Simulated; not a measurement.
Be started in the widest void in diamond Si, 65 atoms, charge +2

These are results of an electronic-structure code, DFT, PBEsol, PAW, plane waves, not measurements.

Command:

```sh
dft run in.yaml --threads 4 --pin off --max-ram 61750MiB --runs-dir r --events-out ev --progress --plain --backend cuda --devices 0, --max-vram 37GiB
```

The input less its lattice and atoms:

```yaml
crystal:
  symmetry: { detect: false }
kpoints:
  mp_grid: { grid: [1, 1, 1], shift: [0.25, 0.25, 0.25] }
hamiltonian:
  xc: pbesol
total_charge: 2
scf:
  occupations: { method: fermi_dirac, width: 0.01 }
relax:
  f_tol: 0.03
  max_steps: 80
  escape_saddle: false
  adjacent_minimum: "off"
output:
  forces: true
  eigenvalues: true
  populations: true
  charged_corrections: { epsilon: 11.7 }
  write_density: true
  write_potential: true
  elf: true
  volumetric_format: npy
```

Start:

```
Si Be
1.0
    10.86558    0.00000    0.00000
     0.00000   10.86558    0.00000
     0.00000    0.00000   10.86558
Si Be
64 1
Direct
  0.99852 0.00632 0.99981
  0.00218 0.00041 0.50147
  0.00044 0.50282 0.00531
  0.00203 0.50187 0.50212
  0.49856 0.99865 0.99936
  0.49949 0.00225 0.50308
  0.49818 0.50035 0.00093
  0.49676 0.49990 0.50367
  0.12516 0.12623 0.12618
  0.12535 0.12312 0.62474
  0.12058 0.62384 0.12275
  0.12742 0.62721 0.62388
  0.62427 0.12426 0.12471
  0.62308 0.12685 0.62507
  0.62740 0.62494 0.12790
  0.62718 0.62568 0.62414
  0.25294 0.25450 0.00112
  0.24952 0.24913 0.50076
  0.24887 0.75122 0.00269
  0.24568 0.74666 0.50035
  0.75071 0.25345 0.00048
  0.75199 0.25063 0.49588
  0.75090 0.75205 0.00295
  0.75091 0.75134 0.49732
  0.37599 0.37370 0.12804
  0.37493 0.37699 0.62591
  0.37396 0.87567 0.12556
  0.37304 0.87672 0.62585
  0.87485 0.37413 0.12416
  0.87405 0.37549 0.62378
  0.87323 0.87339 0.12423
  0.87573 0.87640 0.62735
  0.25283 0.00111 0.24852
  0.24664 0.99998 0.75166
  0.24574 0.50131 0.24907
  0.24778 0.49803 0.74953
  0.75044 0.00005 0.24676
  0.75266 0.99591 0.74716
  0.75225 0.50037 0.25243
  0.74810 0.50153 0.75130
  0.37658 0.12601 0.37538
  0.37895 0.12281 0.87518
  0.37524 0.62234 0.37499
  0.37519 0.62493 0.87623
  0.87630 0.12527 0.37573
  0.87526 0.12287 0.87453
  0.87313 0.62422 0.37557
  0.87422 0.62234 0.87285
  0.00316 0.25098 0.24858
  0.00036 0.25135 0.75133
  0.00023 0.75523 0.25107
  0.00210 0.74836 0.74912
  0.50058 0.24852 0.24943
  0.49979 0.25001 0.74663
  0.49977 0.75148 0.25173
  0.49883 0.74923 0.74880
  0.12621 0.37217 0.37282
  0.12444 0.37696 0.87590
  0.12365 0.87218 0.37295
  0.12198 0.87466 0.87403
  0.62734 0.37556 0.37564
  0.62309 0.37830 0.87135
  0.62431 0.87524 0.37468
  0.62401 0.87586 0.87534
  0.37149 0.37591 0.37811
```

Steps:

| step | energy less the first (eV) | largest force component (eV/Å) |
| --- | --- | --- |
| start | 0.000 | 1.051 |
| 1 | -0.665 | 0.328 |
| 2 | -0.717 | 0.044 |
| 3 | -0.719 | 0.009 |

A structure on the way, about -0.72 eV from the start:

```xyz
65
Lattice="10.8656 0.0000 0.0000 0.0000 10.8656 0.0000 0.0000 0.0000 10.8656" Properties=species:S:1:pos:R:3 pbc="T T T"
Si   10.8516   10.8557   10.8552
Si   10.8489   10.8568    5.4129
Si   10.8577    5.4137   10.8560
Si    0.0097    5.4443    5.4422
Si    5.4114   10.8594   10.8626
Si    5.4369    0.0148    5.4465
Si    5.4418    5.4465    0.0138
Si    5.4795    5.4824    5.4854
Si    1.3477    1.3467    1.3401
Si    1.3166    1.3201    6.8164
Si    1.3164    6.8264    1.3164
Si    1.3578    6.7995    6.7995
Si    6.8125    1.3319    1.3251
Si    6.8017    1.3591    6.7996
Si    6.8034    6.8040    1.3584
Si    6.8475    6.8534    6.8540
Si    2.7027    2.7009   10.8581
Si    2.6859    2.6893    5.4617
Si    2.7201    8.1553   10.8543
Si    2.7076    8.1439    5.4408
Si    8.1526    2.7248   10.8606
Si    8.1455    2.7142    5.4439
Si    8.1529    8.1587    0.0012
Si    8.1602    8.1719    5.4251
Si    4.0660    4.0724    1.3513
Si    4.0828    4.0792    6.8000
Si    4.0704    9.5014    1.3693
Si    4.0754    9.5114    6.7866
Si    9.5026    4.0794    1.3691
Si    9.5102    4.0842    6.7882
Si    9.5022    9.5154    1.3622
Si    9.5126    9.5172    6.8076
Si    2.6916   10.8605    2.6996
Si    2.7190   10.8617    8.1486
Si    2.6806    5.4633    2.6850
Si    2.7137    5.4464    8.1448
Si    8.1410   10.8621    2.7226
Si    8.1526    0.0062    8.1558
Si    8.1447    5.4469    2.7139
Si    8.1667    5.4273    8.1708
Si    4.0619    1.3483    4.0703
Si    4.0776    1.3648    9.4992
Si    4.0790    6.7952    4.0789
Si    4.0814    6.7887    9.5126
Si    9.4982    1.3687    4.0731
Si    9.5099    1.3649    9.5089
Si    9.5058    6.7891    4.0849
Si    9.5182    6.8083    9.5180
Si   10.8603    2.6944    2.6945
Si   10.8590    2.7248    8.1502
Si   10.8496    8.1514    2.7208
Si    0.0018    8.1537    8.1502
Si    5.4517    2.6958    2.6971
Si    5.4482    2.7120    8.1483
Si    5.4433    8.1468    2.7110
Si    5.4235    8.1729    8.1704
Si    1.3428    4.0661    4.0661
Si    1.3689    4.0782    9.4994
Si    1.3581    9.4988    4.0747
Si    1.3553    9.5126    9.5061
Si    6.7930    4.0864    4.0855
Si    6.7863    4.0850    9.5163
Si    6.7772    9.5157    4.0837
Si    6.8018    9.5244    9.5203
Be    4.0593    4.0906    4.0772
```

End:

```xyz
65
Lattice="10.8656 0.0000 0.0000 0.0000 10.8656 0.0000 0.0000 0.0000 10.8656" Properties=species:S:1:pos:R:3 pbc="T T T"
Si   10.8530   10.8585   10.8573
Si   10.8547   10.8589    5.4163
Si   10.8545    5.4174   10.8578
Si    0.0059    5.4468    5.4457
Si    5.4128   10.8594   10.8587
Si    5.4416    0.0101    5.4459
Si    5.4418    5.4469    0.0094
Si    5.4756    5.4781    5.4777
Si    1.3452    1.3482    1.3459
Si    1.3190    1.3258    6.8208
Si    1.3182    6.8249    1.3219
Si    1.3548    6.8036    6.8014
Si    6.8162    1.3268    1.3235
Si    6.8005    1.3579    6.8012
Si    6.8004    6.8035    1.3559
Si    6.8431    6.8501    6.8468
Si    2.6977    2.7016   10.8629
Si    2.6878    2.6916    5.4599
Si    2.7181    8.1563   10.8571
Si    2.7077    8.1488    5.4450
Si    8.1502    2.7238   10.8578
Si    8.1459    2.7115    5.4451
Si    8.1515    8.1556    0.0001
Si    8.1637    8.1690    5.4242
Si    4.0676    4.0741    1.3475
Si    4.0786    4.0821    6.8018
Si    4.0723    9.5046    1.3673
Si    4.0764    9.5145    6.7878
Si    9.5008    4.0766    1.3671
Si    9.5092    4.0825    6.7876
Si    9.5045    9.5117    1.3582
Si    9.5133    9.5175    6.8044
Si    2.6969   10.8651    2.7001
Si    2.7174   10.8603    8.1532
Si    2.6860    5.4635    2.6884
Si    2.7072    5.4473    8.1474
Si    8.1487   10.8609    2.7214
Si    8.1509    0.0022    8.1542
Si    8.1452    5.4474    2.7100
Si    8.1625    5.4268    8.1663
Si    4.0688    1.3484    4.0719
Si    4.0729    1.3677    9.5031
Si    4.0784    6.8019    4.0803
Si    4.0771    6.7889    9.5131
Si    9.5011    1.3677    4.0748
Si    9.5058    1.3594    9.5094
Si    9.5099    6.7889    4.0806
Si    9.5134    6.8050    9.5157
Si   10.8618    2.7006    2.6992
Si   10.8542    2.7238    8.1540
Si   10.8536    8.1564    2.7218
Si   10.8640    8.1547    8.1534
Si    5.4555    2.6943    2.6926
Si    5.4439    2.7103    8.1471
Si    5.4436    8.1481    2.7093
Si    5.4209    8.1690    8.1674
Si    1.3441    4.0740    4.0709
Si    1.3639    4.0772    9.5035
Si    1.3637    9.5050    4.0755
Si    1.3536    9.5115    9.5087
Si    6.7992    4.0829    4.0814
Si    6.7836    4.0824    9.5127
Si    6.7834    9.5147    4.0804
Si    6.8006    9.5182    9.5168
Be    4.0640    4.0823    4.0784
```

The calculation finished and met its thresholds.

Time: 18 s of wall time on one NVIDIA H100 with 4 processor threads, on a host shared with other runs; peak host memory 1.3 GiB.

How much energy did the relaxation gain, and which atom moved most?

0.72 eV in 3 steps, from a start with small random displacements (neighbours that lie too close to an added atom are first pushed off); atom 8 (Si) moved 0.09 Å, the median atom 0.04 Å (drift of the whole cell removed).
